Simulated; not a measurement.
From a trial cell to the properties of BaPtSb-type AcAgSi

Level of theory: DFT, PBEsol, scalar-relativistic, no spin polarisation; plane waves to 600 eV with PAW datasets, Γ-centred 8×8×8 mesh, 0.05 eV Gaussian smearing. The datasets are the program's generated set soft_2.

The structure was built from a prototype; whether the compound forms in it isn't claimed.

The first cell:

```yaml
crystal:
  lattice:
    - [4.59212, 0.00000, 0.00000]
    - [-2.29606, 3.97689, 0.00000]
    - [0.00000, 0.00000, 4.94552]
  atoms:
    - { symbol: Ac, position: [0.00000, 0.00000, 0.00000] }
    - { symbol: Ag, position: [0.66667, 0.33333, 0.50000] }
    - { symbol: Si, position: [0.33333, 0.66667, 0.50000] }
```

The first steps of the search for zero pressure:

```csv
run,level,k-mesh,kind,V (Å³/atom),P (GPa),gap on the mesh (eV)
1,PBEsol,6×6×4,fixed cell,30.11,-9.5,metal
```

(1) At which volume does PBEsol reach zero pressure?

Answer:

(1) About 24.7 Å³/atom, about 18 % under the start.

The steps that followed:

```csv
run,level,k-mesh,kind,V (Å³/atom),P (GPa),E − E(final) (meV/atom),gap on the mesh (eV)
2,PBEsol,6×6×4,"shape and atoms relaxed, volume fixed",30.11,-9.7,–,metal
3,PBEsol,6×6×4,"shape and atoms relaxed, volume fixed",28.60,-8.1,–,metal
4,PBEsol,6×6×4,"shape and atoms relaxed, volume fixed",27.17,-5.9,–,metal
5,PBEsol,6×6×4,"shape and atoms relaxed, volume fixed",25.81,-3.1,–,metal
6,PBEsol,6×6×4,"shape and atoms relaxed, volume fixed",24.65,0.1,–,metal
7,PBEsol,8×8×8,"shape and atoms relaxed, volume fixed",24.65,0.2,0.0,metal
8,PBEsol,8×8×8,"shape and atoms relaxed, volume fixed",24.75,-0.1,0.0,metal
```

The final structure (symmetry read at 0.01 Å). The structure is hexagonal, space group P-6m2 (No. 187). Conventional cell: a = 4.422 Å, b = 4.422 Å, c = 4.384 Å, α = 90.00°, β = 90.00°, γ = 120.00°. Ac (site symmetry -6m2) is surrounded by 6 Ag at 3.36 Å and 6 Si at 3.36 Å. Ag (site symmetry -6m2) is surrounded by 3 Si at 2.55 Å. Si (site symmetry -6m2) is surrounded by 3 Ag at 2.55 Å. (Neighbours are counted to 15 % beyond the shortest distance.)

At the final geometry the gap, band path included, is zero (metallic). The equation of state gives B0 = 77 GPa and B0′ = 4.6. Against the elements' standard states, run alike and uncorrected, the formation energy is -0.52 eV/atom. The runs in the table took roughly 6 core-minutes.

Scalar-relativistic only: spin–orbit splittings of the heavy atoms' levels are missing.
